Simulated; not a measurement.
## Settings compared: CeCrS2N

The command:

```bash
dft run input.yaml --threads 1 --pin off --max-ram 2560MiB --backend cpu --events-out ev --progress --plain --runs-dir out
```

The input file (plane waves):

```yaml
crystal:
  lattice:
    - [-0.028176, 0.01132, 3.860912]
    - [-0.001998, -8.079875, -0.024381]
    - [5.946141, 0.014386, 1.886636]
  atoms:
    - { symbol: Cr, position: [0.493942, 0.499104, 0.993724] }
    - { symbol: Cr, position: [0.007043, 0.00188, 0.993643] }
    - { symbol: Ce, position: [0.254865, 0.787534, 0.475322] }
    - { symbol: Ce, position: [0.738019, 0.207122, 0.547679] }
    - { symbol: S, position: [0.539179, 0.811874, 0.907996] }
    - { symbol: S, position: [0.427477, 0.188256, 0.10322] }
    - { symbol: "N", position: [0.837345, 0.946463, 0.324398] }
    - { symbol: "N", position: [0.158355, 0.052397, 0.670703] }
    - { symbol: S, position: [0.863811, 0.526484, 0.274124] }
    - { symbol: S, position: [0.146039, 0.464983, 0.734988] }
kpoints:
  mp_grid: { grid: [5, 3, 3], shift: [0.5, 0.0, 0.5] }
magnetization:
  spin_polarized: false
scf:
  occupations: { method: fermi_dirac }
hamiltonian:
  pseudopotentials: { kind: paw }
  xc: pbe
basis:
  ecutwfc: 420
output:
  forces: true
  stress: true
  eigenvalues: true
  write_density: true
  write_potential: true
  elf: true
  volumetric_format: npy
```

Origin of the cell: a cell with some sites substituted, so it need not be a known compound.

The smearing width isn't typed, so it takes its default of 0.1 eV.

Output of this run (shortened):

```
SCF iter   1: F=—  HF=-24291.912328 eV  Δρ=9.73e-3  dr2=2.42e-1
SCF iter   2: F=—  HF=-24291.914781 eV  Δρ=4.71e-3  dr2=5.54e-2
SCF iter   3: F=—  HF=-24291.918251 eV  Δρ=2.22e-3  dr2=1.03e-2
SCF iter   4: F=—  HF=-24291.917765 eV  Δρ=5.97e-4  dr2=5.89e-4
SCF iter   5: F=—  HF=-24291.917757 eV  Δρ=2.01e-4  dr2=1.32e-4
SCF iter   6: F=—  HF=-24291.917761 eV  Δρ=9.77e-5  dr2=4.40e-5
SCF iter   7: F=—  HF=-24291.917689 eV  Δρ=7.17e-5  dr2=1.14e-5
SCF iter   8: F=—  HF=-24291.917688 eV  Δρ=3.50e-5  dr2=2.81e-6
SCF iter   9: F=—  HF=-24291.917688 eV  Δρ=1.80e-5  dr2=5.29e-7
SCF iter  10: F=—  HF=-24291.917688 eV  Δρ=1.37e-5  dr2=3.08e-7
SCF iter  11: F=-24291.917688 eV  HF=-24291.917688 eV  Δρ=4.29e-6  dr2=4.74e-8
SCF 1 converged in 11 iterations: F = -24291.917688 eV  dr2 = 4.74e-8
SCF converged after 11 iterations
Free energy (F): -24291.917688 eV
Harris-Foulkes:  -24291.917688 eV  (|F-HF|=2.69e-8)
Internal energy: -24291.246571 eV  (E = F + TS)
E sigma→0 (E₀):  -24291.582129 eV
Entropy (-TS):   -0.671117 eV (-67.112 meV/atom)
Fermi energy:    10.005785 eV
--- Per-component energies (eV) ---
  E_band       = -551.966542
  E_kinetic    = 2093.360703
  E_local      = -5663.801070  (includes V_loc(G=0)·N_el)
  E_nonlocal   = 267.921300
  E_hartree    = 2275.995107
  E_xc         = -1228.204391
  E_vxc        = -1345.663029  (∫ρ·V_xc dr)
  E_paw        = -15994.948317  (= ΣΔE_a)
  E_vpaw       = -455.777518  (= ΣTr[D̂ρ^β])
  E_aug_tail   = 0.000941  (compensation charges beyond the density's cutoff)
  E_ewald      = -6041.570844
  E_smearing   = -0.671117  (= −TS)
  Σ components = -24291.917688   (vs F -24291.917688, Δ=0.00e0)
--- Forces (eV/Å), atoms counted from 1 ---
  atom   1  Cr     0.213333     0.002726     0.096064
  atom   2  Cr     0.490505     0.173416     0.002608
  atom   3  Ce    -0.499120    -1.315254     0.022876
[… 2 lines left out …]
  atom   6  S     -0.848316    -0.955579     0.271962
  atom   7  N     -0.826280     0.420971    -0.056123
  atom   8  N      1.314686    -0.288032     0.050877
  atom   9  S     -0.681758    -0.074094    -0.042449
  atom  10  S      0.673541    -0.069314    -0.246333
  max |Σ_I F_I| component: 3.14e-5 eV/Å
--- Stress (GPa, compression-positive) ---
      -18.255108       0.142397       0.743065
        0.142396     -12.429431      -0.261277
        0.743064      -0.261277     -13.460633
  P = ⅓ Tr σ = -14.7151 GPa (-147.151 kbar)
```

The same input was run again with these changes:

1. `scf.convergence.dr2_threshold` default → 1.0e-08
2. `scf.eigensolver.kind` default → davidson; `hamiltonian.dispersion` default → d4
3. `hamiltonian.hubbard` default → { sites: [{ species: Cr, l: g, u_eff: 30.0 }] }; `scf.max_iter` default → 50

```
 run            end  SCF iterations  P (GPa)  max force component (eV/Å)  moment (μB)  ΔE(σ→0) (meV/atom)
base      converged              11   -14.72                       1.315            –                   0
   1      converged              12   -14.72                       1.315            –                0.00
   2      converged              12   -17.74                       1.352            –                   –
   3  input refused               0        –                           –            –                   –
```

Energies are compared only where functional, datasets, charge and starting cell are the same.

Caveats of the base run: f shells without a U or exact exchange are poorly placed; no spin polarisation, so a magnetic state may lie lower; no spin-orbit coupling, though heavy elements are present; the k mesh is coarse if the cell is a metal.

The base run took 85 s on 1 thread of Arm Neoverse N1 (shared host), peak memory 0.57 GiB, from the program's own first density.
